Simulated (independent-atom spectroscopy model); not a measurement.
Simulated: angle-resolved photoelectron peak ratio of a uniform film on a substrate, with effective attenuation lengths from TPP-2M inelastic mean free paths (nominal band gaps) corrected for elastic scattering by the single-scattering albedo, Dirac-Hartree-Slater cross sections, magic-angle geometry in the dipole approximation. Angles are from the surface normal. Film Ti (4.28 g/cm³) on GaAs (5.32 g/cm³), photon energy 1253.6 eV, peaks Ti 2p3/2 (film) and As 3p3/2 (substrate).

Attenuation lengths: 1.50 nm for the film peak in the film, 1.99 nm for the substrate peak in the film and 1.98 nm in the substrate.

**Question.** The model is R = R∞·[1 − exp(−d/(L_f cos θ))]/exp(−d/(L_s cos θ)), with L_f and L_s the lengths of the film and substrate peaks in the film, and R∞ = 3.885 the ratio of the two bulk signals. How thick is the film?

| emission angle (°) | film/substrate ratio |
| --- | --- |
| 0 | 26.9 |
| 10 | 27.9 |
| 20 | 31.0 |
| 30 | 37.7 |
| 40 | 51.8 |
| 45 | 65.0 |
| 50 | 87.0 |
| 55 | 128 |

**Answer.** d = 4.0 nm. At normal emission 1 − exp(−d/L_f) = 0.931 and exp(−d/L_s) = 0.134, which gives R ≈ 26.9.
